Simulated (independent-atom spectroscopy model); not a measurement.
X-ray reflectivity of W / GaN / Be / SrTiO₃

Calculated: specular X-ray reflectivity by Parratt recursion with Névot-Croce roughness and Henke factors; no beam divergence or background; θ is the grazing angle of incidence, not 2θ. Photon energy 6930.3 eV; layers from the top.

```
 layer  density (g/cm³)  thickness (nm)  roughness of its top (nm)
     W            18.54            31.7                       0.45
   GaN             5.33            2.44                       0.36
    Be             1.68            2.78                       0.41
SrTiO₃             5.12       substrate                       0.71
```

(θ (°), log₁₀ R): (0.080, -0.01), (0.110, -0.02), (0.140, -0.02), (0.170, -0.03), (0.200, -0.03), (0.230, -0.04), (0.260, -0.04), (0.290, -0.05), (0.320, -0.05), (0.350, -0.06), (0.380, -0.07), (0.410, -0.08), (0.440, -0.09), (0.470, -0.10), (0.500, -0.12), (0.530, -0.14), (0.560, -0.17), (0.590, -0.22), (0.620, -0.33), (0.650, -0.52), (0.680, -0.70), (0.710, -0.94), (0.740, -0.97), (0.770, -1.19), (0.800, -1.38), (0.830, -1.30), (0.860, -1.43), (0.890, -1.71), (0.920, -1.72), (0.950, -1.65), (0.980, -1.77), (1.010, -2.01), (1.040, -2.10), (1.070, -2.00), (1.100, -1.99), (1.130, -2.16), (1.160, -2.46), (1.190, -2.41), (1.220, -2.21), (1.250, -2.24), (1.280, -2.56), (1.310, -2.92), (1.340, -2.57), (1.370, -2.38), (1.400, -2.51), (1.430, -3.02), (1.460, -3.18), (1.490, -2.69), (1.520, -2.57), (1.550, -2.80)

The reflectivity stays below one half from 0.62° on. Away from its ends the grid shows 6 minima deeper than 0.02 in log₁₀ R, and log₁₀ R is -2.8 at 1.55°.
